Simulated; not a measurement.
All numbers below come from DFT PBE, scalar-relativistic, plane waves, PAW. Settings: cutoff 420 eV, Γ-centred meshes spaced at most about 0.3 Å⁻¹, and about 0.25 Å⁻¹ or finer for metals (2π included), Gaussian smearing. No spin polarisation.

Temperature and zero-point effects are left out.

Compare these two cells of NaBeH2, each relaxed at this level.

1.

```cif
data_structure
_symmetry_space_group_name_H-M 'R-3m:H'
_symmetry_Int_Tables_number 166
_cell_length_a 3.4504
_cell_length_b 3.4504
_cell_length_c 14.3846
_cell_angle_alpha 90.000
_cell_angle_beta 90.000
_cell_angle_gamma 120.000
_cell_volume 148.31
loop_
_atom_site_label
_atom_site_type_symbol
_atom_site_symmetry_multiplicity
_atom_site_Wyckoff_symbol
_atom_site_fract_x
_atom_site_fract_y
_atom_site_fract_z
_atom_site_occupancy
Na1 Na 3 a 0.00000 0.00000 0.00000 1
Be1 Be 3 b 0.66667 0.33333 0.83333 1
H1 H 6 c 0.66667 0.33333 0.92817 1
```

2.

```cif
data_structure
_symmetry_space_group_name_H-M 'Immm'
_symmetry_Int_Tables_number 71
_cell_length_a 2.3104
_cell_length_b 5.9431
_cell_length_c 6.5252
_cell_angle_alpha 90.000
_cell_angle_beta 90.000
_cell_angle_gamma 90.000
_cell_volume 89.60
loop_
_atom_site_label
_atom_site_type_symbol
_atom_site_symmetry_multiplicity
_atom_site_Wyckoff_symbol
_atom_site_fract_x
_atom_site_fract_y
_atom_site_fract_z
_atom_site_occupancy
Na1 Na 2 a 0.00000 0.00000 0.00000 1
Be1 Be 2 d 0.00000 0.50000 0.00000 1
H1 H 4 i 0.50000 0.50000 0.83763 1
```

Question: Which form is favoured at zero pressure, and by what margin per atom?

Answer: Cell 1 is lower, by 127 meV/atom. Cell 1 has space group R-3m (No. 166), 12.4 Å³/atom and no gap on its mesh; cell 2 has space group Immm (No. 71), 11.2 Å³/atom and no gap. Counting H atoms around Be and Na (those within 1.25 times the shortest such distance or 1.15 times the sum of covalent radii), cell 1 has Na 6, Be 2 and cell 2 has Na 2, Be 4. The lower one is the more open, so pressure narrows the difference. Even the lower one lies +0.20 eV/atom against the reference forms of the elements (uncorrected), so neither is stable at this level. Both come from invented guesses.

With hydrogen, zero-point motion can shift such differences by 10 meV/atom or more. Cells relaxed within their symmetry can be saddle points.
